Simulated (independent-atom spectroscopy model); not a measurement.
Simulated ion backscattering from a thin film (Rutherford cross sections with L'Ecuyer screening, mean atomic weights, no energy loss or resonances); ideal resolution, and atoms about as light as the ion give no peak. Conditions: 2.3 MeV ⁴He ions, scattering angle 170°.

Task: Which composition gives this spectrum?

```
energy (keV)  relative intensity
        1301                 1.9
        1398                17.4
        1791                 8.3
        2053               100.0
```

In this model the signal per atom, relative to the largest, is 0.0565 for the peak at 1301, 0.0745 for the peak at 1398, 0.250 for the peak at 1791, 1.00 for the peak at 2053.

A. Ce₃SiCuS₇
B. Ce₂Si₂Cu₂S₇
C. Ce₂Si₂Cu₃S₆
D. Ce₂SiCu₂S₈

Result: A. Assignments: 1301 Si, 1398 S, 1791 Cu, 2053 Ce. Intensity over signal per atom gives Si 1.9/0.0565 ≈ 33, S 17.4/0.0745 ≈ 230, Cu 8.3/0.250 ≈ 33, Ce 100.0/1.00 ≈ 100, in the ratio 1 : 7 : 1 : 3.
